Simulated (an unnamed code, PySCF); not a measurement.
A molecule has these computed properties:

| Quantity | Result |
|---|---|
| dipole moment (ωB97X/def2-TZVPD, PySCF; gas phase, geometry PBE0-D3(BJ)/def2-TZVPD) | 1.62 D |
| highest occupied level (PBE/def2-TZVPD, PySCF; gas phase, geometry PBE0-D3(BJ)/def2-TZVPD) | -6.09 eV |
| dipole moment (PBE/def2-TZVPD, PySCF; gas phase, geometry PBE0-D3(BJ)/def2-TZVPD) | 1.52 D |
| vertical ionisation energy (to the doublet) (CCSD(T)/CBS(aug-cc-pV(T+d)Z,aug-cc-pV(Q+d)Z), the unnamed code; geometry B3LYP-D3(BJ)/def2-TZVP (unnamed code). Frozen core, no spin-orbit coupling) | 9.41 eV |
| mean static polarisability (PBE/def2-TZVPD, PySCF; gas phase, geometry PBE0-D3(BJ)/def2-TZVPD) | 55.1 bohr³ |
| mean static polarisability (ωB97X/def2-TZVPD, PySCF; gas phase, geometry PBE0-D3(BJ)/def2-TZVPD) | 54.1 bohr³ |
| dipole moment (CAM-B3LYP/def2-TZVPD, PySCF; gas phase, geometry PBE0-D3(BJ)/def2-TZVPD) | 1.73 D |
| highest occupied level (CAM-B3LYP/def2-TZVPD, PySCF; gas phase, geometry PBE0-D3(BJ)/def2-TZVPD) | -8.24 eV |
| atomisation energy De (CCSD(T)/CBS(cc-pV(Q+d)Z,cc-pV(5+d)Z), the unnamed code; geometry B3LYP-D3(BJ)/def2-TZVP (unnamed code). Frozen core, no spin-orbit coupling) | 512.7 kJ/mol |

Q: Identify it.
A) BrCl (SMILES ClBr)
B) AlCl (SMILES [Al][Cl])
C) Cl2Ge (SMILES [Cl][Ge][Cl])
D) AlO (SMILES [O]=[Al], multiplicity 2)

A: B, AlCl (SMILES [Al][Cl]). The others differ: Cl2Ge (SMILES [Cl][Ge][Cl]) has dipole moment 2.08 D (ωB97X/def2-TZVPD, PySCF; gas phase, geometry PBE0-D3(BJ)/def2-TZVP) and dipole moment 1.84 D (PBE/def2-TZVPD, PySCF; gas phase, geometry PBE0-D3(BJ)/def2-TZVP); AlO (SMILES [O]=[Al], multiplicity 2) has dipole moment 4.15 D (PBE/def2-TZVPD, PySCF) and mean static polarisability 44.0 bohr³ (PBE/def2-TZVPD, PySCF); BrCl (SMILES ClBr) has dipole moment 0.46 D (PBE/def2-TZVPD, PySCF; gas phase, geometry B3LYP-D3(BJ)/def2-TZVP) and mean static polarisability 39.1 bohr³ (PBE/def2-TZVPD, PySCF; gas phase, geometry B3LYP-D3(BJ)/def2-TZVP).

The unnamed code is a quantum-chemistry and plane-wave program.
